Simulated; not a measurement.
The computed numbers are results of PBEsol, scalar-relativistic (collinear spin) in a plane-wave PAW code at 420 eV, 8×8×8 k-mesh, Gaussian smearing of 0.05 eV. The datasets are the program's generated set soft_2.

A compound XNiGe has these computed properties.

```json
{
  "Space group": "P-6m2 (No. 187)",
  "Conventional cell": "a = 4.132 Å, b = 4.132 Å, c = 3.947 Å, α = 90.00°, β = 90.00°, γ = 120.00°",
  "Volume": "19.46 Å³/atom",
  "Band gap": "zero (metallic)",
  "Density of states at the Fermi level": "about 0.6 states/(eV·atom)",
  "Magnetic state": "non-magnetic (the starting moments died out)",
  "Site spin moments": "none",
  "f electrons (orthogonalised atomic orbitals)": "X 0.58",
  "Formation energy from the elements (0 K, uncorrected)": "-0.78 eV/atom"
}
```

Sites: X on 1a, Ni on 1f, Ge on 1d.

Which element is X?
A. Th
B. Pa
C. Ra
D. Ac

A. X is Th, so the compound is ThNiGe.

The structure was built from a prototype; whether the compound forms in it isn't claimed.

No spin–orbit coupling, a notable omission for heavy elements. The starting moments died out; a magnetic state reached from other starts isn't excluded.

Cost: the run behind this (3 atoms in its input, 2 SCF iterations) took 15 s of wall time on 4 threads (processor not recorded). The program was a development build.
